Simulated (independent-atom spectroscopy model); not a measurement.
Simulated without chemical shifts from Dirac-Slater cross sections, dipole angular factors and TPP-2M paths; analyser transmission is flat. The TPP-2M gap parameter is set to 0, which shortens the paths if the solid is an insulator. At this photon energy non-dipole terms are ignored and TPP-2M is extrapolated. Listed are full shells bound by more than 14 eV, with kinetic energy above 150 eV and area above 1 % of the strongest (a doublet is listed only if both partners pass the cuts on binding and kinetic energy, and then whole if its stronger partner passes 1 %); Auger lines and the 2s levels of N, O and F are left out, and shallow levels are bands in real solids. Conditions: photon energy 2984.3 eV, 60° between source and analyser; density 6.321 g/cm³.

Q: Which composition gives this spectrum?

```csv
binding energy (eV),relative intensity
16.8,4.2
19.3,2.3
20.1,1.8
21.6,0.97
34.3,2.4
38.9,1.4
58.9,10.2
59.9,5.3
101.0,10.9
102.5,20.5
105.3,14.6
134.2,4.7
136.0,3.3
196.0,26.0
205.8,13.6
270.0,14.7
274.7,12.1
280.3,7.8
358.7,8.9
532.0,58.0
778.1,70.4
793.2,36.8
836.0,100.0
853.0,70.5
925.1,55.6
1128.0,89.1
1209.0,44.2
1362.0,31.7
1940.0,58.0
2007.0,29.3
2216.0,17.9
```

In this model the signal per atom, relative to the largest, is 0.862 for the peak at 836.0, 1.00 for the peak at 1940.0, 0.405 for the peak at 778.1, 0.111 for the peak at 532.0.

A. SrLa₂Co₃O₉
B. Sr₃LaCo₂O₈
C. SrLaCoO₄
D. Sr₄LaCo₅O₁₅

A: A. Assignments: 16.8 La 5p3/2, 19.3 La 5p1/2, 20.1 Sr 4p3/2, 21.6 Sr 4p1/2, 34.3 La 5s, 38.9 Sr 4s, 58.9 Co 3p3/2, 59.9 Co 3p1/2, 101.0 Co 3s, 102.5 La 4d5/2, 105.3 La 4d3/2, 134.2 Sr 3d5/2, 136.0 Sr 3d3/2, 196.0 La 4p3/2, 205.8 La 4p1/2, 270.0 Sr 3p3/2, 274.7 La 4s, 280.3 Sr 3p1/2, 358.7 Sr 3s, 532.0 O 1s, 778.1 Co 2p3/2, 793.2 Co 2p1/2, 836.0 La 3d5/2, 853.0 La 3d3/2, 925.1 Co 2s, 1128.0 La 3p3/2, 1209.0 La 3p1/2, 1362.0 La 3s, 1940.0 Sr 2p3/2, 2007.0 Sr 2p1/2, 2216.0 Sr 2s. Intensity over signal per atom gives La 100.0/0.862 ≈ 120, Sr 58.0/1.00 ≈ 58, Co 70.4/0.405 ≈ 170, O 58.0/0.111 ≈ 520, in the ratio 2 : 1 : 3 : 9.
